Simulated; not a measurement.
A plane-wave DFT run (scalar-relativistic PAW potentials unless the input names others): input and command.

```yaml
crystal:
  lattice:
    - [0.0, 2.4439526083, -2.4439526084]
    - [-3.456507074, 0.0, 0.0]
    - [1.728253537, 3.239162775, 5.6831153833]
  atoms:
    - { symbol: Pb, position: [0.0209802196, 0.0209802196, 0.0419604392] }
    - { symbol: Zn, position: [0.6666666667, 0.6666666667, 0.3333333333] }
    - { symbol: Pb, position: [0.3123531138, 0.3123531138, 0.6247062275] }
basis:
  ecutwfc: 420
kpoints:
  mp_grid: { grid: [14, 14, 14] }
hamiltonian:
  xc: pbesol
scf:
  occupations: { method: fermi_dirac, width: 0.3 }
  n_extra_bands: 0
  max_iter: 100
output:
  forces: true
  eigenvalues: true
  stress: true
```

```bash
dft run input.yaml --threads 1 --pin off --max-ram 2560MiB --backend cpu --events-out ev --progress --plain --runs-dir out
```

**Question.** Will this input run?

**Answer.** The program refuses it, because of too few bands (scf.n_extra_bands: not typed → 0). Also changed, but not at fault: scf.occupations: {"method": "gaussian", "width": 0.1} → {"method": "fermi_dirac", "width": 0.3}. With the sound run's settings it is accepted.

Abridged log:
```
Error: inconsistent input (scf.n_extra_bands, scf.occupations.method): n_bands = 20 leaves no empty band above the 20 bands per channel that the deck's 40 electrons occupy, and the occupations search for the Fermi level (a smearing at a finite width, or tetrahedra): a level found among occupied bands alone can fill a metal as an insulator; raise scf.n_extra_bands until at least 21 bands are solved (omitted, it auto-derives to 26) (see scf.n_extra_bands in the input reference)
```